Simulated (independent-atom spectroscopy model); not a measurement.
Calculated thin-foil intensities (RBEB ionisation, xraylib yields and rates) for an ideal detector. Only a fixed set of main lines is modelled (Kα, Kβ; from Sc Lℓ, Lη, Lα, Lβ1-4,6,15, Lγ1-3; from Gd Mα and Mβ, which are rough), and Siegbahn partners within 80 eV are merged at their weighted mean. Lines under 0.5 % are left out. Conditions: 80 keV beam, spectrum up to 20 keV.

Problem. Which composition gives this spectrum?

```
energy (keV)  relative intensity
       0.678                 7.4
       0.693                 2.0
       0.776                83.9
       0.791                24.0
       0.866                 4.6
       1.037                 4.9
       1.068                 1.9
       1.188               100.0
       1.219                42.2
       1.239                10.1
       1.272                 3.9
       1.291                 5.5
       5.546                0.56
       6.269                13.4
       6.925                84.1
       6.940                 1.1
       6.977                 5.8
       7.097                 1.6
       7.367                 2.3
       7.649                11.4
       8.105                 1.0
       8.413                0.66
       9.876                66.3
      10.980                 9.5
```

In this model the signal per atom, relative to the largest, is 0.841 for the peak at 6.925, 1.00 for the peak at 1.188, 0.802 for the peak at 6.269.

A. TbCo₆Ge₆
B. Tb₂Co₃Ge₅
C. Tb₂CoGe₆
D. TbCoGe

Solution. A. Assignments: 0.678 Co Lℓ, 0.693 Co Lη, 0.776 Co Lα1,2, 0.791 Co Lβ1, 0.866 Co Lβ3,4, 1.037 Ge Lℓ, 1.068 Ge Lη, 1.188 Ge Lα1,2, 1.219 Ge Lβ1, 1.239 Tb Mα1,2, 1.272 Tb Mβ, 1.291 Ge Lβ3,4, 5.546 Tb Lℓ, 6.269 Tb Lα1,2, 6.925 Co Kα1,2, 6.940 Tb Lβ4, 6.977 Tb Lβ1, 7.097 Tb Lβ3, 7.367 Tb Lβ2,15, 7.649 Co Kβ1,3, 8.105 Tb Lγ1, 8.413 Tb Lγ2,3, 9.876 Ge Kα1,2, 10.980 Ge Kβ1,3. Intensity over signal per atom gives Co 84.1/0.841 ≈ 100, Ge 100.0/1.00 ≈ 100, Tb 13.4/0.802 ≈ 17, in the ratio 6 : 6 : 1.
